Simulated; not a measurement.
CdCO$_{3}$ in space group R-3c (No. 167; Cd on 6b, C on 6a, O on 18e) at seven volumes, PBE in a plane-wave PAW code, shape and atoms relaxed at each. One row is withheld.

```tsv
V (Å³/atom)	P (GPa)	gap on the k-mesh (eV)
10.920	?	?
11.280	5.99	3.02
11.640	2.78	2.85
12.000	0.00	2.67
12.360	-2.33	2.49
12.720	-4.28	2.32
13.080	-5.91	2.14
```

**Question.** Fit the shown pressures and predict the withheld one.

**Answer.** P = (3/2)B₀(x^(7/2) − x^(5/2))[1 + (3/4)(B′ − 4)(x − 1)] with x = (V₀/V)^(2/3). Least squares on the six rows gives V₀ = 12.000 Å³/atom, B₀ = 84.0 GPa, B′ = 4.65. At V = 10.920, x = 1.0649 and P = 9.87 GPa. The run itself gave 9.76 GPa.

**Question.** Do the same for the gap.

**Answer.** A parabola in y = ln(V/V₀) gives E_g = 2.67 + (-5.9)y + (-3)y² eV; at y = -0.0943 that is 3.20 eV. The run gave 3.19 eV.

The workflow started from an entry of the Crystallography Open Database (COD). Its standing as an ambient phase is unchecked. Symmetry was held in the PBE relaxation; its stability against distortions is not shown here. Scalar-relativistic: spin–orbit coupling is off unless named, which matters more the heavier the elements.

Potentials: the later of the program's two PAW sets.
